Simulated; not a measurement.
Given:

TiC:
```yaml
crystal:
  lattice:
    - [2.68216, 0.00000, 0.00000]
    - [0.00000, 2.68216, 0.00000]
    - [0.00000, 0.00000, 2.68216]
  atoms:
    - { symbol: Ti, position: [0.00000, 0.00000, 0.00000] }
    - { symbol: C, position: [0.50000, 0.50000, 0.50000] }
```

This is the PBEsol-relaxed structure.

Q: All from plane-wave PAW PBEsol, unless another level is named. Predict the bulk modulus (Birch–Murnaghan fit).

A: 236 GPa.

Q: Next, the elastic constants (relaxed ions, GPa)?

A: C11 = 11.3, C12 = 348, C44 = -311.

Q: Predict the highest zone-centre frequency.

A: 32.7 meV.

Space group Pm-3m (CsCl type). A made-up cell: these elements were put on the sites of a structure type; neither database checked (COD, Materials Project) lists it. It is not the phase usual at ambient conditions (space group No. 225). The PBEsol relaxation kept the symmetry of its start. At this level the phase is mechanically unstable. No spin polarisation was allowed. As this level gives no gap, shear constants depend on the k-mesh and smearing (Fermi–Dirac, 0.1 eV here).

Potentials: the earlier of the program's two PAW sets. The files were generated under PBE; for other functionals the program regenerates the frozen cores, and for LDA and PBEsol the local potential too.
